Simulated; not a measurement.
Relaxed-ion elastic tensor of AlB₂ in space group P6/mmm (No. 191; Al on 1a, B on 2d) in GPa (Voigt order), r²SCAN in a plane-wave PAW code; density 3.18 g/cm³, 8.45 Å³ per atom.

```
 590  95.1   4.7   0.0   0.0   0.0
95.1   590   4.7   0.0   0.0   0.0
 4.7   4.7   407   0.0   0.0   0.0
 0.0   0.0   0.0  44.0   0.0   0.0
 0.0   0.0   0.0   0.0  44.0   0.0
 0.0   0.0   0.0   0.0   0.0   247
```

**Question.** Is the crystal mechanically stable?

**Answer.** Yes: the smallest eigenvalue of C is 44.0 GPa.

**Question.** Work out the Voigt, Reuss and Hill averages.

**Answer.** K_V = 199, K_R = 188, K_H = 194; G_V = 166, G_R = 86.4, G_H = 126 GPa.

**Question.** Give Young's modulus, Poisson's ratio, Pugh's ratio and the universal anisotropy index.

**Answer.** E = 9KG/(3K + G) = 311 GPa; ν = 0.23; K/G = 1.54 (brittle by the Pugh limit of 1.75); A_U = 5G_V/G_R + K_V/K_R − 6 = 4.66.

**Question.** Estimate the sound speeds and the Debye temperature.

**Answer.** v_l = √((K + 4G/3)/ρ) = 10700 m/s, v_t = √(G/ρ) = 6290 m/s, mean 6970 m/s; Θ = (h/k)(3n/4πV)^(1/3) v_m = 1020 K.

**Question.** How much does each axis shrink under pressure?

**Answer.** Linear compressibilities β_i = Σ_j S_ij (j = 1 to 3): x 1.4, y 1.4, z 2.4 per TPa.

Symmetry was held in the r²SCAN relaxation; of distortions, only those at the zone centre were tested. As this level gives no gap, shear constants depend on the k-mesh and smearing (Fermi–Dirac, 0.1 eV here). On the denser mesh and wider smearing of the elastic run this cell carries a stress of 0.7 GPa.

Potentials: the later of the program's two PAW sets.
